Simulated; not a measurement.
Consider the following.

Starting cell, Mg3Sb2 (A-La2O3 type, space group P-3m1):

```
Mg3Sb2
1.0
    9.19183     0.00000     0.00000
   -2.29796     3.98018     0.00000
    0.00000     0.00000     7.27158
Sb Mg
4 6
Cartesian
  0.00000   2.65345   1.64194
  4.59592   2.65345   1.64194
  2.29796   1.32673   5.62964
  6.89387   1.32673   5.62964
  0.00000   0.00000   0.00000
  4.59592   0.00000   0.00000
  0.00000   2.65345   4.59831
  4.59592   2.65345   4.59831
  2.29796   1.32673   2.67327
  6.89387   1.32673   2.67327
```

The atoms are displaced by Q × the pattern below (from a DFPT mode at M = (0.5, 0.0, 0.0), largest move 1; Q in Å), at fixed cell. (q is in reciprocal vectors of the primitive cell; the cell shown is doubled to hold the pattern.)

```csv
atom,x,y,z
Sb1,-0.477,0.826,0.000
Sb2,0.477,-0.826,0.000
Sb3,-0.477,0.826,0.000
Sb4,0.477,-0.826,0.000
Mg7,-0.500,0.866,0.000
Mg8,0.500,-0.866,0.000
Mg9,-0.500,0.866,0.000
Mg10,0.500,-0.866,0.000
```

Atoms not listed stay in place.

The numbers are results of PBE (plane waves to 420 eV, PAW, scalar-relativistic), not measurements. k mesh 6×12×7 (Γ-centred), Fermi-Dirac smearing 0.05 eV. Energies are smeared free energies. Mg3Sb2 was relaxed with its symmetry unable to fall. Spin-orbit coupling is left out, though Sb is heavy. The zero of ΔE is the undisplaced structure.

The scan covers Q from -0.180 to 0.180 Å in 13 points.

Problem. Is this a single well or a double well?

Solution. A single well with its minimum at or next to zero displacement.

Problem. Which space group does the distorted structure have?

Solution. P2_1/c (No. 14), lowered from P-3m1.

Problem. What is the energy change at Q = 0.180 Å?

Solution. 26.0 meV/cell.

Problem. What harmonic wavenumber does the curvature at Q = 0 give?

Solution. 24 cm⁻¹.

(For displaced atoms, the force is minus the slope of the energy, and its curvature is a force constant, which sets phonon frequencies.)
